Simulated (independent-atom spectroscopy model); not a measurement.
**X-ray reflectivity of C / GaAs**

Simulated: specular X-ray reflectivity by Parratt recursion with Névot-Croce roughness and Henke factors; no beam divergence or background; θ is the grazing angle of incidence, not 2θ. Photon energy 8047.8 eV; layers from the top.

| layer | density (g/cm³) | thickness (nm) | roughness of its top (nm) |
| --- | --- | --- | --- |
| C | 2.09 | 2.96 | 0.5 |
| GaAs | 5.32 | substrate | 0.7 |

| θ (°) | log₁₀ R |
| --- | --- |
| 0.1 | -0.01 |
| 0.15 | -0.01 |
| 0.2 | -0.01 |
| 0.25 | -0.03 |
| 0.3 | -0.10 |
| 0.35 | -1.00 |
| 0.4 | -1.52 |
| 0.45 | -1.94 |
| 0.5 | -2.32 |
| 0.55 | -2.69 |
| 0.6 | -3.08 |
| 0.65 | -3.51 |
| 0.7 | -4.03 |
| 0.75 | -4.76 |
| 0.8 | -5.39 |
| 0.85 | -4.82 |
| 0.9 | -4.48 |
| 0.95 | -4.31 |
| 1 | -4.21 |
| 1.05 | -4.17 |
| 1.1 | -4.16 |
| 1.15 | -4.17 |
| 1.2 | -4.20 |
| 1.25 | -4.24 |
| 1.3 | -4.30 |
| 1.35 | -4.37 |
| 1.4 | -4.45 |
| 1.45 | -4.54 |
| 1.5 | -4.63 |
| 1.55 | -4.74 |
| 1.6 | -4.86 |
| 1.65 | -4.98 |
| 1.7 | -5.11 |
| 1.75 | -5.25 |
| 1.8 | -5.40 |
| 1.85 | -5.56 |
| 1.9 | -5.73 |
| 1.95 | -5.91 |
| 2 | -6.09 |
| 2.05 | -6.27 |
| 2.1 | -6.45 |
| 2.15 | -6.60 |
| 2.2 | -6.72 |
| 2.25 | -6.81 |
| 2.3 | -6.86 |
| 2.35 | -6.90 |
| 2.4 | -6.92 |
| 2.45 | -6.95 |
| 2.5 | -6.98 |
| 2.55 | -7.01 |
| 2.6 | -7.06 |
| 2.65 | -7.11 |
| 2.7 | -7.17 |
| 2.75 | -7.24 |
| 2.8 | -7.32 |
| 2.85 | -7.40 |
| 2.9 | -7.49 |
| 2.95 | -7.58 |
| 3 | -7.68 |
| 3.05 | -7.79 |

The reflectivity stays below one half from 0.35° on. Away from its ends the grid shows 1 minimum deeper than 0.02 in log₁₀ R, and log₁₀ R is -7.8 at 3.05°.
